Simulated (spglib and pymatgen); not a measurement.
## HfCo in Pm-3m

```cif
data_CoHf
_chemical_formula_sum 'Hf1 Co1'
_space_group_name_H-M_alt 'Pm-3m'
_space_group_IT_number 221
_space_group_name_Hall '-P 4 2 3'
_cell_length_a 3.16315
_cell_length_b 3.16315
_cell_length_c 3.16315
_cell_angle_alpha 90.000
_cell_angle_beta 90.000
_cell_angle_gamma 90.000
loop_
_atom_site_label
_atom_site_type_symbol
_atom_site_symmetry_multiplicity
_atom_site_Wyckoff_symbol
_atom_site_fract_x
_atom_site_fract_y
_atom_site_fract_z
_atom_site_occupancy
Hf1 Hf 1 a 0.00000 0.00000 0.00000 1
Co1 Co 1 b 0.50000 0.50000 0.50000 1
```

Task: What layers does a cut along (001) meet, and what is the surface unit cell?

Result: Surface mesh 3.163 Å × 3.163 Å, angle 90.0°, area 10.01 Å². The stacking repeats (up to a lateral shift) every 3.163 Å. Layers (atoms within 0.1 Å grouped), per mesh:

```csv
layer,height (Å),atoms,gap to next (Å)
1,0.00,Hf,1.58
2,1.58,Co,1.58
```

The structure is the DFT-relaxed one (GGA, GGA+U or r2SCAN) of Materials Project entry mp-2027. By spglib and pymatgen, symprec 0.01 Å.
